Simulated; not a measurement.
Screening note. Jullière's model turns the spin polarisations of two electrodes into a tunnel magnetoresistance; one measure of polarisation counts ballistic channels by spin.

The reference row is hcp Co. All rows are ferromagnetic metals at this level. The counter-electrode is the reference.

Where the numbers come from: plane, G↑, G↓: PBEsol, ballistic channels at the Fermi level, averaged over 0.1 eV, imposed ferromagnetic order; ↑ is the majority spin.

Whether these are the forms stable at ambient conditions was not checked: MnNi3 (Cu3Au type); Fe3Ga (Cu3Au type). No claim is made that these are known or stable phases: dhcp Co. Magnetic states: fcc Ni ferromagnetic, as set for this run; MnNi3 (Cu3Au type) ferromagnetic, as set for this run; hcp Co ferromagnetic, as set for this run; Fe3Ga (Cu3Au type) ferromagnetic, as set for this run; MnSi ferromagnetic, as set for this run (the real crystal orders as a long-period helix at low temperature, with a much smaller moment than PBEsol gives, so its polarisation here is that of a model state); dhcp Co ferromagnetic, as set for this run. Cells under pressure at the level used (negative: too large): fcc Ni −2 GPa, MnNi3 (Cu3Au type) −6 GPa, hcp Co −6 GPa, Fe3Ga (Cu3Au type) −6 GPa, dhcp Co −6 GPa. Spin–orbit coupling is left out unless named.

Definitions used: total = G↑ + G↓; P = (G↑ − G↓)/total; TMR = 2PP_ref/(1 − PP_ref); size |P|.

| crystal | plane | G↑/A (10¹⁵ S/m²) | G↓/A (10¹⁵ S/m²) | total G/A (10¹⁵ S/m²) | polarisation | Jullière TMR (%) | size of P |
|---|---|---|---|---|---|---|---|
| fcc Ni | (111) | 0.47 | 1.33 | ___ | ___ | ___ | ___ |
| MnNi3 (Cu3Au type) | (001) | 0.57 | 0.39 | 0.960 | 0.188 | −5 | 0.19 |
| hcp Co, reference | (100) | 0.46 | 0.62 | 1.080 | −0.148 | 4 | 0.15 |
| Fe3Ga (Cu3Au type) | (001) | 0.17 | 0.23 | 0.400 | −0.150 | 5 | 0.15 |
| MnSi (P2₁3) | (001) | 0.09 | 0.33 | ___ | ___ | ___ | ___ |
| dhcp Co | (110) | 0.50 | 0.64 | 1.140 | −0.123 | 4 | 0.12 |

Some entries are withheld; supply them.


- fcc Ni: total conductance: 0.47 + 1.33 = 1.800 × 10¹⁵ S/m²; P = (0.47 − 1.33)/1.800 = −0.478; Jullière TMR: 200 × (−0.478) × (−0.148)/(1 − (−0.478) × (−0.148)) = 15 %; size of the polarisation: |−0.478| = 0.48.
- MnSi: total conductance: 0.09 + 0.33 = 0.420 × 10¹⁵ S/m²; P = (0.09 − 0.33)/0.420 = −0.571; Jullière TMR: 200 × (−0.571) × (−0.148)/(1 − (−0.571) × (−0.148)) = 18 %; size of the polarisation: |−0.571| = 0.57.

Ranking by size of the polarisation, highest first: MnSi (0.57 ± 0.048), fcc Ni (0.48 ± 0.032), MnNi3 (Cu3Au type) (0.19 ± 0.040) ≈ hcp Co (0.15 ± 0.040) ≈ Fe3Ga (Cu3Au type) (0.15 ± 0.052) ≈ dhcp Co (0.12 ± 0.040). The ± follows from allowances picked for this note (G↑ 5 % and 0.01 10¹⁵ S/m², G↓ 5 % and 0.01 10¹⁵ S/m², 0.015 on the figure itself), carried to first order and added in quadrature; ≈ joins neighbours closer than their two ± added in quadrature. 2 of the 5 others clearly beat the reference on this figure.

Drawn were familiar ferromagnets and crystals whose ferromagnetic order came lowest or stable in another run. Tunnelling weights states by their decay in the barrier, so a crystalline barrier can reverse or far exceed this estimate. A negative TMR means opposite signs of P. Cells are taken as filed or relaxed beforehand. The rows are a sample and no shortlist: familiar crystals first, some related and some not, whatever their agreement with measurement; tables with many equal figures were not kept. Limits of the draw: familiar magnets or over 0.8 μB an atom, both spins conducting. As a rule kept out of such tables: 4f compounds, open-shell compounds run without a Hubbard term, cells found unstable in the tests at hand, cells close to a higher symmetry, and runs set to a pressure or over 12 % in volume from the crystal's fullest run.
